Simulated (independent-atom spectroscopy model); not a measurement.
# PrGe₂Ir: electron backscattering and penetration

Material: PrGe₂Ir, density 9.672 g/cm³ (from a DFT-relaxed cell). Monte Carlo simulation with 6000 electron tracks, free-atom Dirac elastic cross sections and the Joy-Luo stopping power; no straggling, secondaries or channelling.

Beam tilt 45° from the normal.

| beam (keV) | backscatter coefficient | mean exit energy / beam energy | depth holding 99 % of tracks (nm) | median deposition depth (nm) | radius holding 90 % of exits (nm) |
| --- | --- | --- | --- | --- | --- |
| 25 | 0.53 | 0.79 | 1400 | 370 | 740 |
| 30 | 0.51 | 0.79 | 1800 | 500 | 1000 |
| 50 | 0.53 | 0.80 | 4200 | 1100 | 2300 |

Run: 3.4 s of CPU time on 1 thread of Intel(R) Xeon(R) Processor @ 2.60GHz (shared host), peak memory 0.87 GiB.
